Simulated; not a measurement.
AlCl3 in space group C2/m (No. 12; Al on 4g, Cl on 4i, Cl on 8j) under volume change, LDA in a plane-wave PAW code, shape and atoms relaxed at each volume.

```csv
V (Å³/atom),E − E(relaxed) (meV/atom),P (GPa)
19.113,14.7,2.91
19.743,5.8,1.65
20.373,___,___
21.003,0.0,-0.01
21.633,1.0,-0.46
22.263,3.5,-0.75
22.894,___,___
```

Task: Some entries are withheld; supply them.

Result: 
- 20.373, E − E(relaxed) (meV/atom): 1.3
- 20.373, P (GPa): 0.69
- 22.894, E − E(relaxed) (meV/atom): 6.7
- 22.894, P (GPa): -0.86

Task: What does a third-order Birch–Murnaghan fit give for V₀, B₀ and B′?

Result: V₀ = 21.01 Å³/atom, B₀ = 18.4 GPa, B′ = 12.0.

The first step of the workflow began from a Materials Project structure, measured or hypothetical; the Crystallography Open Database files this formula in space group No. 12, but the cells were not matched. Whether it is the stable phase at ambient conditions was not checked. The cell was relaxed with LDA under the symmetry of its start; its stability against distortions is not shown here. A crystal of weakly bound layers computed without a dispersion correction: the cell and the soft elastic constants depend strongly on that.

Potentials: the earlier of the program's two PAW sets. The files were generated under PBE; for other functionals the program regenerates the frozen cores, and for LDA and PBEsol the local potential too.
